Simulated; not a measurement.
LaTaO4 (space group Cmc2_1)

```
LaTaO4
1.0
    1.95803    -7.22927     0.00000
    1.95803     7.22927     0.00000
    0.00000     0.00000     5.55795
La Ta O
2 2 8
Direct
  0.82910   0.17090   0.16776
  0.17090   0.82910   0.66776
  0.58593   0.41407   0.21653
  0.41407   0.58593   0.71653
  0.91332   0.08668   0.74941
  0.08668   0.91332   0.24941
  0.46747   0.53253   0.06232
  0.53253   0.46747   0.56232
  0.70030   0.29970   0.42379
  0.29970   0.70030   0.92379
  0.66533   0.33467   0.94679
  0.33467   0.66533   0.44679
```

All values below come from LDA (plane waves to 420 eV, PAW, scalar-relativistic). DFPT wavenumbers on a 8×8×6 k mesh, in cm⁻¹; i marks imaginary ones, q is in fractions of the reciprocal vectors of the cell shown, and the three acoustic modes at Γ are left out. The non-analytic (LO-TO) term is not included, so polar modes at Γ have their transverse values. LaTaO4 is run without spin polarisation. LaTaO4 was relaxed with its symmetry unable to fall. Spin-orbit coupling is left out, though Ta is heavy.

Question: Does any mode at Γ come out imaginary?

Answer: No imaginary mode at these points (lowest 58 cm⁻¹ at Γ); other wave vectors were not tested.

Question: List the wavenumbers at Γ, with degeneracies.

Answer: 
```csv
q,wavenumbers (cm⁻¹)
Γ,"58, 84, 98, 102, 117, 127, 128, 154, 162, 168, 219, 238, 255 (×2), 275, 295, 306, 325, 326, 337, 360, 364, 391, 426, 455, 518, 519, 595, 604, 671, 673, 732, 830"
```
